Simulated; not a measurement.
According to the unnamed program at the r²SCAN level (PAW), ZrGe in the orthorhombic phase (Pnma; Zr on 4c, Ge on 4c) relaxes to a = 7.099 Å, b = 3.920 Å, c = 5.406 Å. Its formation energy from the elements is -0.88 eV/atom, with no fitted shifts.

Electronic character: metallic (no gap).

The first step of the workflow began from a Materials Project structure, measured or hypothetical; the Crystallography Open Database copy checked does not list it. Whether it is the stable phase at ambient conditions was not checked. The cell was relaxed with r²SCAN under the symmetry of its start; whether a distortion lowers the energy is not shown. No spin polarisation was allowed. The references are the lowest solids computed at this level, not always the standard phases. Scalar-relativistic: spin–orbit coupling is off unless named, which matters more the heavier the elements.

Potentials: the earlier of the program's two PAW sets. The files were generated under PBE; for other functionals the program regenerates the frozen cores, and for LDA and PBEsol the local potential too.
